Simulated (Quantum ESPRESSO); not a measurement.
**CaSnF6: field gradients at the nuclei**

```
CELL_PARAMETERS angstrom
      2.89911     1.67380     4.88307
     -2.89911     1.67380     4.88307
      0.00000    -3.34760     4.88307
ATOMIC_POSITIONS crystal
  Ca 0.00000 0.00000 0.00000
  Sn 0.50000 0.50000 0.50000
  F  0.19537 0.73234 0.33869
  F  0.80463 0.26766 0.66131
  F  0.33869 0.19537 0.73234
  F  0.66131 0.80463 0.26766
  F  0.73234 0.33869 0.19537
  F  0.26766 0.66131 0.80463
```
Geometry: a computed entry of the Materials Project; it was not checked against measured cells. It is CaSnF6 in R-3; whether this form has been observed was not checked. Stability against distortions was not tested. Forces on the atoms reach 0.19 eV/Å at this level.

Convention: |Vzz| is the largest principal value, η_Q = (Vxx − Vyy)/Vzz, |C_Q| = |eQVzz/h|. Cores are frozen. Against all-electron runs on small test molecules, this scheme's |Vzz| missed by −6 to +4 % (−29 % in KF) on F.

Quadrupole moments taken as inputs (sizes, barn, from the tables of PySCF and pymatgen): ⁴³Ca 0.0408.

Problem. What do the calculations give at each independent site (field gradients by PBE PAW (JTH datasets; density from pw.x of a modified build of Quantum ESPRESSO, gradients reconstructed from it by a script), 22.5 Ha, k-mesh 5×5×5 through Γ)?

Solution. 
```json
[
 {"site": "Ca (atom 1)", "site symmetry": "-3", "Vzz (a.u.)": "under 0.02", "η_Q": "–", "∣C_Q∣ (MHz)": "under 0.19 (⁴³Ca)"},
 {"site": "Sn (atom 2)", "site symmetry": "-3", "Vzz (a.u.)": "under 0.02", "η_Q": "–", "∣C_Q∣ (MHz)": "–"},
 {"site": "F (atoms 3, 4, 5, 6, 7, 8)", "site symmetry": "1", "Vzz (a.u.)": "1.301", "η_Q": "0.04", "∣C_Q∣ (MHz)": "–"}
]
```
